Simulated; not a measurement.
Unnamed-code input:

Unnamed-code input:
```yaml
crystal:
  lattice:
    - [2.851759646, 0.0, 0.0]
    - [0.0, 2.851759646, 0.0]
    - [0.0, 0.0, 2.851759646]
  atoms:
    - { symbol: Co, position: [0.5, 0.5, 0.5] }
    - { symbol: Al, position: [0.0, 0.0, 0.0] }
kpoints:
  mp_grid: { grid: [14, 14, 14] }
  band_path:
    path:
      - [[0.0, 0.0, 0.0], [0.0, 0.5, 0.0], [0.5, 0.5, 0.0], [0.0, 0.0, 0.0], [0.5, 0.5, 0.5], [0.0, 0.5, 0.0]]  # Γ-X-M-Γ-R-X
      - [[0.5, 0.5, 0.5], [0.5, 0.5, 0.0]]  # R-M
    npoints: 18
basis: { xc_grid: 2 }
hamiltonian:
  xc: pbe
  pseudopotentials: { paw: { folder: ./paw }, kind: paw }
scf:
  n_extra_bands: 8
  convergence: { dr2_threshold: 0.0000000001 }
  occupations: { method: gaussian, width: 0.1 }
checkpoint: { write: metal.run }
output:
  forces: true
  stress: true
  eigenvalues: true
  cutoff_correction: 700 eV
  dos:
    e_range: [-15.0, 12.0]
    de: 0.05
    nscf_kmesh: { grid: [22, 22, 22] }
    projected: { site_lists: { cell: [Al, Co] } }
```

Output (shortened):

```
Pseudopotentials: kind: paw
Pseudopotential: Co, paw, valence charge 17
Pseudopotential: Al, paw, valence charge 3
Functional definition: PBE
Crystal: 2 atoms, lattice volume = 23.192 Å³
Basis set: ecut = 420 eV, 461 PW (Γ), exchange–correlation on 40×40×40 points (8 copies of the dense FFT grid, shifted against one another)
Bands: 18, of which v1, the nominal top of the filled ones, is band 10 counted from 1 (9 counted from 0)
Symmetry: 48 space group operations
Space group: Pm-3m (ITA 221), of the structure as read, at distance tolerance 2.9e-5 Å
k-points: 120 of 2744
Initial density: superposition of atomic densities (chi_scale 0.1, normalization cell, long waves kept (reshape's long-wave potential 0.00 eV rms))
Initial wavefunctions: pseudopotential atomic-orbital guess
Eigensolver: davidson
Functional: x = pbe(κ = 0.804, μ = 0.2195149727645171), c = pbe(β = 0.06672455060314922)
SCF iter   1: F=—  HF=-5665.085427 eV  |F-HF|=—  |Δ(HF+E_count)|=         —  Δρ=8.91e-2  dr2=1.51e0  ethr=3.10e-3  ⟨swp⟩=4.3  Hψ=9351  notcnv=0  defer=90
all-band conjugate gradients solve this SCF's bands
preconditioner: auto → none
SCF iter   2: F=—  HF=-5665.080620 eV  |F-HF|=—  |Δ(HF+E_count)|=   4.81e-3  Δρ=8.62e-2  dr2=1.48e0  ethr=3.10e-3  ⟨swp⟩=1.9  Hψ=3352  notcnv=0  defer=226
SCF iter   3: F=—  HF=-5664.852546 eV  |F-HF|=—  |Δ(HF+E_count)|=   2.28e-1  Δρ=8.97e-3  dr2=1.90e-2  ethr=3.10e-3  ⟨swp⟩=2.4  Hψ=2883  notcnv=0  defer=226
SCF iter   4: F=—  HF=-5664.847755 eV  |F-HF|=—  |Δ(HF+E_count)|=   4.79e-3  Δρ=4.18e-3  dr2=2.61e-3  ethr=9.50e-5  ⟨swp⟩=2.1  Hψ=4287  notcnv=0  defer=283
SCF iter   5: F=—  HF=-5664.847504 eV  |F-HF|=—  |Δ(HF+E_count)|=   2.51e-4  Δρ=7.52e-4  dr2=5.53e-5  ethr=1.30e-5  ⟨swp⟩=2.3  Hψ=2589  notcnv=0  defer=283
SCF iter   6: F=—  HF=-5664.847518 eV  |F-HF|=—  |Δ(HF+E_count)|=   1.43e-5  Δρ=5.34e-5  dr2=1.60e-7  ethr=2.76e-7  ⟨swp⟩=1.6  Hψ=2384  notcnv=0  defer=283
SCF iter   7: F=—  HF=-5664.847524 eV  |F-HF|=—  |Δ(HF+E_count)|=   6.03e-6  Δρ=2.95e-6  dr2=4.50e-10  ethr=7.98e-10  ⟨swp⟩=2.2  Hψ=2839  notcnv=0  defer=283
SCF iter   8: F=-5664.847524 eV  HF=-5664.847524 eV  |F-HF|=3.64e-12  |Δ(HF+E_count)|=  8.64e-10  Δρ=1.24e-7  dr2=8.63e-13  ethr=1.00e-12  ⟨swp⟩=8.7  Hψ=8841  notcnv=0
SCF 1 converged in 8 iterations: F = -5664.847524 eV  dr2 = 8.63e-13
NSCF: frozen V_eff on 110 k-points
NSCF: frozen V_eff on 364 k-points
SCF converged after 8 iterations
Free energy (F): -5664.847524 eV
Harris-Foulkes:  -5664.847524 eV  (|F-HF|=3.64e-12)
Internal energy: -5664.843862 eV  (E = F + TS)
E sigma→0 (E₀):  -5664.845693 eV
Entropy (-TS):   -0.003662 eV (-1.831 meV/atom)
Estimated correction to a cutoff of 700 eV: -0.003285 eV
Fermi energy:    14.460424 eV
--- Per-component energies (eV) ---
  E_band       = -284.821680
  E_kinetic    = 321.704539
  E_local      = -3494.749311  (includes V_loc(G=0)·N_el)
  E_nonlocal   = 448.417206
  E_hartree    = 1579.180393
  E_xc         = -131.892806
  E_vxc        = -150.495075  (∫ρ·V_xc dr)
  E_paw        = -2046.323759  (= ΣΔE_a)
  E_vpaw       = -568.059807  (= ΣTr[D̂ρ^β])
  E_aug_tail   = -0.000046  (compensation charges beyond the density's cutoff)
  E_ewald      = -2341.180079
  E_smearing   = -0.003662  (= −TS)
  E_closure    =  0.000000  (closes the sum)
  Σ components = -5664.847524   (vs F -5664.847524, Δ=0.00e0)
  [band-id]    e_kinetic+e_local+e_nonlocal+2·e_hartree+e_vxc+e_vpaw+e_augmentation_tail = -284.821708   (vs E_band -284.821680, Δ=-2.82e-5)
--- Forces (eV/Å), atoms counted from 1 ---
  atom   1  Co     0.00000000     0.00000000     0.00000000
  atom   2  Al     0.00000000     0.00000000     0.00000000
  max |Σ_I F_I| component: 0.0 eV/Å
--- Stress (GPa, compression-positive) ---
        0.002853       0.000000       0.000000
        0.000000       0.002853       0.000000
        0.000000       0.000000       0.002853
  P = ⅓ Tr σ = 0.0029 GPa (0.029 kbar)
  The stress holds the Pulay correction. Without it, at fixed plane waves, as pw.x and ABINIT print it: P = -0.0863 GPa
  The stress includes an estimate of the error left by incomplete SCF convergence (largest component 0.0000 GPa).
--- Band table (eV; the first three rows and the last of 120) ---
  k-point 0: bands = ["-80.2914", "-43.5862", "-43.5862", "-43.5862", "3.3573", "11.4764", "11.4764", "13.6073", "13.6073", "13.6073", "20.3768", "20.3768", "20.3768", "23.1277", "23.1277", "29.5279", "35.7530", "35.7530"]
  k-point 1: bands = ["-80.2912", "-43.5883", "-43.5861", "-43.5861", "3.4540", "11.4666", "11.5034", "13.5547", "13.5547", "13.6129", "19.4579", "20.5118", "20.5118", "23.1144", "23.9730", "29.8426", "34.7401", "34.7401"]
  k-point 2: bands = ["-80.2908", "-43.5942", "-43.5856", "-43.5856", "3.7423", "11.4088", "11.5803", "13.4140", "13.4140", "13.6284", "17.9290", "20.9009", "20.9009", "23.0750", "25.2550", "30.8292", "33.0687", "33.0687"]
  k-point 119: bands = ["-80.2826", "-43.6202", "-43.6202", "-43.6202", "10.4987", "10.4987", "10.4987", "14.2512", "14.2512", "16.7837", "16.7837", "16.7837", "18.5309", "19.7668", "19.7668", "19.7668", "23.5468", "41.9086"]
  band table: 18 of 18 bands, residual norms ≤ 1.0e-3 eV
```

Cost: roughly 9 core-seconds on shared cores.

The PBE relaxation kept the symmetry of its start. No spin polarisation was allowed.

Potentials: the earlier of the program's two PAW sets.

The unnamed code is a plane-wave DFT program.
